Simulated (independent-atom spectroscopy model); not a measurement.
X-ray fluorescence of Rb₃HS₂O₈

Material: Rb₃HS₂O₈, density 3.451 g/cm³ (from a DFT-relaxed cell). Calculated with the Sherman equation for a thick sample under monochromatic light: primary fluorescence only, ideal detector. Only a fixed set of main lines is modelled (Kα, Kβ; from Sc Lℓ, Lη, Lα, Lβ1-4,6,15, Lγ1-3; from Gd Mα and Mβ, which are rough), and Siegbahn partners within 80 eV are merged at their weighted mean. Lines under 1 keV or 0.3 % are left out.

Input settings:

```yaml
task: "xrf"
elements: ["Rb", "H", "S", "O"]
counts: [3, 1, 2, 8]
density: 3.451   # g/cm^3
photon_energy: 30.0   # keV
incidence_angle: 90   # deg
take_off_angle: 30   # deg
```

Conditions: 30 keV photons, incidence 90°, take-off 30° from the surface.

```tsv
energy (keV)	assignment	relative intensity	depth (μm)
13.375	Rb Kα1,2	100.0	59
14.958	Rb Kβ1,3	19.5	74
15.185	Rb Kβ2	2.3	76
```

The depth is the 1/e sampling depth of each line in this geometry.

No peak is listed for H, S, O: its lines are not excited, lie outside the range or fall under the cut.
